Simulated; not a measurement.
A run. Input:

Input:
```yaml
crystal:
  lattice:
    - [3.1006738869, 0.0, 0.0]
    - [-1.5503369434, 2.6852623549, 0.0]
    - [0.0, 0.0, 12.7011173129]
  atoms:
    - { symbol: Ga, position: [0.3333333333, 0.6666666667, 0.1520111273] }
    - { symbol: Ga, position: [0.6666666667, 0.3333333333, 0.6520111273] }
    - { symbol: Ga, position: [0.6666666667, 0.3333333333, 0.8479888727] }
    - { symbol: Ga, position: [0.3333333333, 0.6666666667, 0.3479888727] }
    - { symbol: O, position: [0.3333333333, 0.6666666667, 0.5956358394] }
    - { symbol: O, position: [0.6666666667, 0.3333333333, 0.0956358394] }
    - { symbol: O, position: [0.6666666667, 0.3333333333, 0.4043641606] }
    - { symbol: O, position: [0.3333333333, 0.6666666667, 0.9043641606] }
kpoints:
  mp_grid: { grid: [10, 10, 3] }
basis: { xc_grid: 2 }
hamiltonian:
  xc: pbe
  dispersion: d3bj
  pseudopotentials: { paw: { folder: ./paw }, kind: paw }
scf:
  occupations: { method: gaussian, width: 0.01 }
relax:
  f_tol: 0.01
  max_steps: 60
  cell: { stress_tol: 0.015 }
output: { eigenvalues: true }
```

Output (shortened):

```
Pseudopotential: Ga, paw, valence charge 13
Pseudopotential: O, paw, valence charge 6
Functional definition: PBE
Crystal: 8 atoms, lattice volume = 105.751 Å³
Basis set: ecut = 420 eV, 2059 PW (Γ), exchange–correlation on 48×48×180 points (8 copies of the dense FFT grid, shifted against one another)
Bands: 46, of which v1, the nominal top of the filled ones, is band 38 counted from 1 (37 counted from 0)
Symmetry: 24 space group operations
Space group: P63/mmc (ITA 194), of the structure as read, at distance tolerance 4.7e-5 Å
k-points: 28 of 300
SCF 1 converged in 10 iterations: F = -17404.939143 eV  dr2 = 8.23e-9
relax step   1: F+E_penalty+E_count = -17404.93914282 eV  Δ(F+E_penalty+E_count) = +0.000e0 eV  max|allowed force component| = 1.048e-3 eV/Å  Δτ_max = 0.0000 Å  P = -0.011 GPa  Ω = 105.751 Å³  (10 SCF iters, dr2 threshold 1.00e-7 eV, accepted)
Crystal: 8 atoms, lattice volume = 105.685 Å³
SCF 2 converged in 7 iterations: F = -17404.939290 eV  dr2 = 2.34e-10
relax step   2: F+E_penalty+E_count = -17404.93928978 eV  Δ(F+E_penalty+E_count) = -1.470e-4 eV  max|allowed force component| = 1.940e-3 eV/Å  Δτ_max = 0.0012 Å  P = +0.005 GPa  Ω = 105.685 Å³  energy of the carried Pulay correction = +1.393e-4 eV  (7 SCF …
Crystal: 8 atoms, lattice volume = 105.685 Å³
SCF 3 converged in 5 iterations: F = -17404.939115 eV  dr2 = 3.64e-12
relax step   3: F+E_penalty+E_count = -17404.93911504 eV  Δ(F+E_penalty+E_count) = +1.747e-4 eV  max|allowed force component| = 1.922e-3 eV/Å  Δτ_max = 0.0000 Å  P = +0.003 GPa  Ω = 105.685 Å³  stress off target by 1.63e-2 GPa  SCF on the basis re-selected at …
Crystal: 8 atoms, lattice volume = 105.681 Å³
SCF 4 converged in 6 iterations: F = -17404.939129 eV  dr2 = 4.78e-11
relax step   4: F+E_penalty+E_count = -17404.93912944 eV  Δ(F+E_penalty+E_count) = -1.440e-5 eV  max|allowed force component| = 7.501e-4 eV/Å  Δτ_max = 0.0002 Å  P = +0.003 GPa  Ω = 105.681 Å³  energy of the carried Pulay correction = +1.236e-5 eV  (6 SCF …
Crystal: 8 atoms, lattice volume = 105.681 Å³
SCF 5 converged in 5 iterations: F = -17404.939104 eV  dr2 = 1.82e-12
relax step   5: F+E_penalty+E_count = -17404.93910437 eV  Δ(F+E_penalty+E_count) = +2.507e-5 eV  max|allowed force component| = 7.499e-4 eV/Å  Δτ_max = 0.0000 Å  P = +0.003 GPa  Ω = 105.681 Å³  stress off target by 3.51e-3 GPa  SCF on the basis re-selected at …
SCF converged after 5 iterations
Stability not checked: this state was not tested for a lower state beside it, because too few of the mixer's solves of this state at the end of the SCF gave a …
Free energy (F): -17404.939104 eV
Harris-Foulkes:  -17404.939104 eV  (|F-HF|=0.00e0)
Internal energy: -17404.939104 eV  (E = F + TS)
E sigma→0 (E₀):  -17404.939104 eV
Fermi energy:    7.999648 eV
--- Per-component energies (eV) ---
  E_band       = -224.413311
  E_kinetic    = 1119.459939
  E_local      = -7038.908108  (includes V_loc(G=0)·N_el)
  E_nonlocal   = -153.296476
  E_hartree    = 4129.598453
  E_xc         = -536.385122
  E_vxc        = -585.545436  (∫ρ·V_xc dr)
  E_paw        = -8630.734767  (= ΣΔE_a)
  E_vpaw       = -1825.322389  (= ΣTr[D̂ρ^β])
  E_aug_tail   = 0.002249  (compensation charges beyond the density's cutoff)
  E_ewald      = -6293.128341
  E_disp       = -1.546931  (pairwise vdW)
  E_smearing   =  0.000000  (= −TS)
  E_closure    =  0.000000  (closes the sum)
  Σ components = -17404.939104   (vs F -17404.939104, Δ=0.00e0)
--- Forces (eV/Å), atoms counted from 1 ---
  atom   1  Ga     0.00000000     0.00000000     0.00052988
  atom   2  Ga     0.00000000     0.00000000     0.00052988
  atom   3  Ga     0.00000000     0.00000000    -0.00052988
  atom   4  Ga     0.00000000     0.00000000    -0.00052988
  atom   5  O      0.00000000     0.00000000    -0.00074991
  atom   6  O      0.00000000     0.00000000    -0.00074991
  atom   7  O      0.00000000     0.00000000     0.00074991
  atom   8  O      0.00000000     0.00000000     0.00074991
  max |Σ_I F_I| component: 1.62e-17 eV/Å
--- Stress (GPa, compression-positive) ---
        0.002674       0.000000       0.000000
        0.000000       0.002674       0.000000
        0.000000       0.000000       0.003510
  P = ⅓ Tr σ = 0.0030 GPa (0.030 kbar)
--- Band table (eV; the first three rows and the last of 28) ---
  k-point 0: bands = ["-11.5711", "-11.5025", "-11.3008", "-11.2271", "-6.4160", "-6.4160", "-6.4134", "-6.4134", "-6.3768", "-6.3768", "-6.3749", "-6.3749", "-6.3202", "-6.2567", "-6.1434", "-6.1434", "-6.1426", "-6.1426", "-6.0053", "-6.0053", "-6.0038", …
  k-point 1: bands = ["-11.5570", "-11.5236", "-11.2784", "-11.2425", "-6.4153", "-6.4153", "-6.4141", "-6.4141", "-6.3763", "-6.3763", "-6.3754", "-6.3754", "-6.3067", "-6.2754", "-6.1432", "-6.1432", "-6.1428", "-6.1428", "-6.0049", "-6.0049", "-6.0042", …
  k-point 2: bands = ["-11.5100", "-11.4457", "-11.2496", "-11.1809", "-6.4111", "-6.4109", "-6.3959", "-6.3931", "-6.3562", "-6.3558", "-6.3548", "-6.3536", "-6.2938", "-6.2335", "-6.1515", "-6.1503", "-6.1441", "-6.1432", "-6.0248", "-6.0185", "-6.0074", …
  k-point 27: bands = ["-10.8218", "-10.8123", "-10.7823", "-10.7728", "-6.3395", "-6.3352", "-6.2874", "-6.2853", "-6.2273", "-6.2266", "-6.1884", "-6.1857", "-6.1432", "-6.1423", "-6.1163", "-6.1133", "-6.0615", "-6.0608", "-5.9050", "-5.9048", "-5.5323", …
--- Relaxed structure (3 steps of the walk, 3 accepted, 2 SCFs on fresh bases) ---
  F+E_penalty+E_count = -17404.93910437 eV   max|allowed force component| = 7.499e-4 eV/Å   (the final SCF, on the basis selected at the relaxed cell)
  cell:  # Å, volume = 105.6806 Å³
    - [3.101005933723468, -2.8870535029423714e-11, 0.0]
    - [-1.5505029668367312, 2.685549915905242, 0.0]
    - [0.0, 0.0, 12.689938413753751]
  atoms:
    - { symbol: Ga, position: [0.33333333333333337, 0.6666666666666667, 0.15193020511079056] }
    - { symbol: Ga, position: [0.6666666666666667, 0.33333333333333337, 0.6519302051107907] }
    - { symbol: Ga, position: [0.6666666666666667, 0.33333333333333337, 0.8480697948892094] }
    - { symbol: Ga, position: [0.33333333333333337, 0.6666666666666667, 0.34806979488920947] }
    - { symbol: O, position: [0.33333333333333337, 0.6666666666666667, 0.5955437203684012] }
    - { symbol: O, position: [0.6666666666666667, 0.33333333333333337, 0.0955437203684012] }
    - { symbol: O, position: [0.6666666666666667, 0.33333333333333337, 0.4044562796315988] }
    - { symbol: O, position: [0.33333333333333337, 0.6666666666666667, 0.9044562796315989] }
```

Cost: about 80 core-seconds (a rough figure) on shared cores.

Space group P6_3/mmc. The start of the workflow was typed in or built on a structure type; neither database checked (COD, Materials Project) lists it. Whether it is the stable phase at ambient conditions was not checked. Symmetry was held in the PBE+D3(BJ) relaxation; whether a distortion lowers the energy is not shown. Scalar-relativistic: spin–orbit coupling is off unless named, which matters more the heavier the elements.

Potentials: the earlier of the program's two PAW sets.

The program is a plane-wave DFT code.
